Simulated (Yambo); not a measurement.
Yambo run on BaAlGeH (space group P3m1, No. 156). The wavefunctions are PBE (stringent potentials; pw.x of Quantum ESPRESSO, ONCV potentials, no spin-orbit coupling) ones on a 3×3×2 mesh (18 occupied bands); a = b = 4.3302 Å, c = 5.0810 Å, α = β = 90.00°, γ = 120.00°.

Yambo input:

```
rim_cut
gw0
dyson
el_el_corr
HF_and_locXC
cohsex
em1s
RandQpts= 1000000
RandGvec= 1 Ry
EXXRLvcs= 124 Ry
VXCRLvcs= 496 Ry
Chimod= "HARTREE"
% BndsRnXs
 5 | 380 |
%
NGsBlkXs= 15 Ry
% LongDrXs
 1.0 | 1.0 | 1.0 |
%
ExtendOut
% QPkrange
 1 | 1 | 19 | 19 |
 2 | 2 | 18 | 19 |
%
```

k points by index: 1 = Γ, 2 = A.

Resulting energies as the program prints them:

```
#    K-point    Band    Eo [eV]    E [eV]    E-Eo [eV]    Vxc [eV]    Vnlxc [eV]    Sc|Eo [eV]    Re(Z)    Im(Z)
#
    1    19    1.133107    -0.795034    -1.928141    -10.20975    -6.416616    -5.721273    1.000000    0.000000
    2    18    0.000000    -2.609010    -2.609010    -10.90707    -12.13300    -1.383082    1.000000    0.000000
    2    19    1.395784    -0.531999    -1.927783    -11.00853    -7.004513    -5.931798    1.000000    0.000000
```
(The two width columns are left out.) Convergence of these settings isn't established.

Geometry relaxed with PBEsol.
